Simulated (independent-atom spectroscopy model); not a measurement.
**BaHCl: X-ray fluorescence**

Material: BaHCl, density 4.125 g/cm³ (from a cell in the Crystallography Open Database). Calculated with the Sherman equation for a thick sample under monochromatic light: primary fluorescence only, ideal detector. Only a fixed set of main lines is modelled (Kα, Kβ; from Sc Lℓ, Lη, Lα, Lβ1-4,6,15, Lγ1-3; from Gd Mα and Mβ, which are rough), and Siegbahn partners within 80 eV are merged at their weighted mean. Lines under 1 keV or 0.3 % are left out.

Input settings:

```yaml
task: "xrf"
elements: ["Ba", "H", "Cl"]
counts: [1, 1, 1]
density: 4.125   # g/cm^3
photon_energy: 22.163   # keV
incidence_angle: 45   # deg
take_off_angle: 45   # deg
```

Conditions: 22.163 keV photons, incidence 45°, take-off 45° from the surface.

```
energy (keV)  assignment  relative intensity  depth (μm)
       2.622    Cl Kα1,2                 6.3         1.7
       2.816    Cl Kβ1,3                0.60         2.0
       3.954       Ba Lℓ                 2.9         3.3
       4.331       Ba Lη                 1.5         4.2
       4.465    Ba Lα1,2               100.0         4.5
       4.827      Ba Lβ1                72.2         5.5
       4.897    Ba Lβ3,4                50.9         5.6
       4.994      Ba Lβ6                 1.1         5.9
       5.157   Ba Lβ2,15                22.3         6.4
       5.531      Ba Lγ1                 7.3         3.4
       5.804    Ba Lγ2,3                 6.1         2.9
```

The depth is the 1/e sampling depth of each line in this geometry.

No peak is listed for H: its lines are not excited, lie outside the range or fall under the cut.
